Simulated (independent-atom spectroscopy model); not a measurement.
# Dy₁₂Ni₆Pb: ion backscattering

Material: Dy₁₂Ni₆Pb, density 9.223 g/cm³ (from a DFT-relaxed cell). Simulated ion backscattering from a thin film (Rutherford cross sections with L'Ecuyer screening, mean atomic weights, no energy loss or resonances); ideal resolution, and atoms about as light as the ion give no peak.

Conditions: 0.1 MeV ¹H ions, scattering angle 160°.

| energy (keV) | assignment | relative intensity | kinematic factor | cross section (b/sr) |
| --- | --- | --- | --- | --- |
| 93.6 | Ni | 9.9 | 0.9356 | 103 |
| 97.6 | Dy | 100.0 | 0.9762 | 521 |
| 98.1 | Pb | 12.2 | 0.9813 | 764 |
